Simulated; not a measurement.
## KCo₃N: forces and stress

System: KCo₃N in a generated model structure, strained or displaced out of its symmetry, 5 atoms, 12.04 Å³ an atom.

```
N Co K
1.0
     3.99337    0.07536    0.03198
     0.07536    3.84741    0.02548
     0.03198    0.02548    3.91950
N Co K
1 3 1
Direct
  0.20675 0.19253 0.35036
  0.69616 0.10366 0.34235
  0.21018 0.57996 0.34945
  0.21271 0.07939 0.86643
  0.69109 0.59374 0.83703
```

DFT with all electrons, full-potential LAPW; PBE, scalar-relativistic, point nuclei, basis target 0.25 meV an atom. Sampling: 2×2×2 (shift 0.5, 0.5, 0.5) k-points, Fermi–Dirac smearing of 0.15 eV. Collinear spin, started from 0, 3, 3, 3, 0 μB on the atoms as listed. This is a sparse mesh, and the values belong to it. The magnetic state is the lowest met from this start; another order may lie lower. Atoms are numbered as listed.

Question: Predict forces, stress and pressure. Where do the moments end?

Answer: 
Forces in eV/Å:
```
N1   -0.384 -11.140   0.089
Co2   0.456  -0.367   0.161
Co3  -0.229  10.806  -0.005
Co4  -0.541   0.756  -0.364
K5    0.697  -0.055   0.120
```

Stress tensor (GPa, compression positive), pressure 16.20 GPa:
```
 0.66 -1.16 -0.88
-1.16 45.94 -0.08
-0.88 -0.08  1.99
```

Absolute spin moment 1.04 μB a cell, net 0.78; in the spheres Co2 0.36, Co3 0.17, Co4 0.33.

The PBE single point behind this (5 atoms in its input) took 65 s (wall time) on one thread (processor not recorded). Command: `dft run in.yaml --backend cpu --pin off --plain --threads 1 --events-out e.ndjson --runs-dir o`. The host was shared, so the time is rough. The program was a development build.
